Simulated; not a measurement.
Cs2WO2F4:
```cif
data_Cs4F8O4W2
_chemical_formula_sum 'Cs4 W2 O4 F8'
_space_group_name_H-M_alt 'C2/m'
_space_group_IT_number 12
_space_group_name_Hall '-C 2y'
_cell_length_a 11.08529
_cell_length_b 6.21138
_cell_length_c 5.00230
_cell_angle_alpha 90.000
_cell_angle_beta 91.721
_cell_angle_gamma 90.000
loop_
_atom_site_label
_atom_site_type_symbol
_atom_site_symmetry_multiplicity
_atom_site_Wyckoff_symbol
_atom_site_fract_x
_atom_site_fract_y
_atom_site_fract_z
_atom_site_occupancy
Cs1 Cs 4 i 0.17647 0.50000 0.30371 1
W1 W 2 a 0.00000 0.00000 0.00000 1
O1 O 4 i 0.14167 0.00000 0.18990 1
F1 F 8 j 0.43722 0.27713 0.22500 1
```
(The calculation used a cell of 9 atoms; values per cell refer to that cell.)

Relaxed at zero pressure with DFT-r²SCAN with PAW potentials.

The volume is raised by 3 % and shape and atoms relax at that volume. What pressure results, and how do the axes share the change?

-0.6 GPa; a 0.6 %, b 0.8 %, c 1.6 %; the energy rises by 1 meV/atom.

The gap sampled on the k-mesh is 2.84 eV before. And after?

2.85 eV.

Give the new structure.


Space group C2/m (No. 12); a = 11.156 Å, b = 6.260 Å, c = 5.081 Å, α = γ = 90.00°, β = 91.92°

| atom | site | symmetry | x | y | z |
|---|---|---|---|---|---|
| Cs | 4i | m | 0.1769 | 0.5000 | 0.3035 |
| W | 2a | 2/m | 0.0000 | 0.0000 | 0.0000 |
| O | 4i | m | 0.1415 | 0.0000 | 0.1859 |
| F | 8j | 1 | 0.4384 | 0.2789 | 0.2227 |

The phase is kept; no other phase was compared at this pressure.

The first step of the workflow began from a Materials Project structure, measured or hypothetical; the Crystallography Open Database copy checked does not list it. Whether it is the stable phase at ambient conditions was not checked. Symmetry was held in the r²SCAN relaxation; whether a distortion lowers the energy is not shown. The run is not spin-polarised. No Hubbard U is applied. Scalar-relativistic: spin–orbit coupling is off unless named, which matters more the heavier the elements.

Potentials: the later of the program's two PAW sets.
